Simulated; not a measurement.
FeCo:
```xyz
2
Lattice="2.8386 0.0000 0.0000 0.0000 2.8386 0.0000 0.0000 0.0000 2.8386" Properties=species:S:1:pos:R:3 pbc="T T T"
Fe     0.0000     0.0000     0.0000
Co     1.4193     1.4193     1.4193
```
The run is spin-polarised; directions of the spins, atom by atom: ↑ ↑.

Relaxed with r²SCAN.

Give the Bader charges and basin volumes of the independent atoms, r²SCAN in a plane-wave PAW code.



| atom | Bader charge (e) | Bader volume (Å³) |
|---|---|---|
| Fe1 | +0.27 | 10.9 |
| Co2 | -0.27 | 11.9 |

Space group Pm-3m (CsCl type). The cell was relaxed with r²SCAN under the symmetry of its start. The final state is ferromagnetic, chosen from 4 collinear starts compared on coarse meshes (ties went to the first, and starts can fall back to one state), not a proven ground state. Textbook magnetic order: ferromagnetic. Other orbital occupations within this spin state were not tried.

Potentials: the earlier of the program's two PAW sets. The files were generated under PBE; for other functionals the program regenerates the frozen cores, and for LDA and PBEsol the local potential too.
